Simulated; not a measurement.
NiH2O2:
```yaml
crystal:
  lattice:
    - [3.07379, 0.00000, 0.00000]
    - [-1.53689, 2.66198, 0.00000]
    - [0.00000, 0.00000, 8.44720]
  atoms:
    - { symbol: Ni, position: [0.00000, 0.00000, 0.00000] }
    - { symbol: H, position: [0.33333, 0.66667, 0.26833] }
    - { symbol: H, position: [0.66667, 0.33333, 0.23167] }
    - { symbol: O, position: [0.33333, 0.66667, 0.38479] }
    - { symbol: O, position: [0.66667, 0.33333, 0.11521] }
    - { symbol: Ni, position: [0.00000, 0.00000, 0.50000] }
    - { symbol: H, position: [0.33333, 0.66667, 0.76833] }
    - { symbol: H, position: [0.66667, 0.33333, 0.73167] }
    - { symbol: O, position: [0.33333, 0.66667, 0.88479] }
    - { symbol: O, position: [0.66667, 0.33333, 0.61521] }
```
The run is spin-polarised; directions of the spins, atom by atom: ↑ 0 0 0 0 ↓ 0 0 0 0.

Relaxed with LDA.

Question: Give the Bader charges and basin volumes of the independent atoms, plane-wave PAW LDA.

Answer: 

| atom | Bader charge (e) | Bader volume (Å³) |
|---|---|---|
| Ni1 | +1.15 | 9.0 |
| H2 | +0.58 | 1.7 |
| O4 | -1.16 | 11.1 |

Space group P-3m1. The workflow started from a Materials Project entry (that database holds measured and hypothetical structures alike); the Crystallography Open Database copy checked does not list it. Whether it is the stable phase at ambient conditions was not checked. Symmetry was held in the LDA relaxation, as lowered by the spin order; whether a distortion lowers the energy is not shown. Magnetic state: antiferromagnetic, chosen from 5 collinear starts compared on coarse meshes (ties went to the first, and starts can fall back to one state), not a proven ground state. No Hubbard U is applied. A crystal of weakly bound layers computed without a dispersion correction: the cell and the soft elastic constants depend strongly on that.

Potentials: the later of the program's two PAW sets.
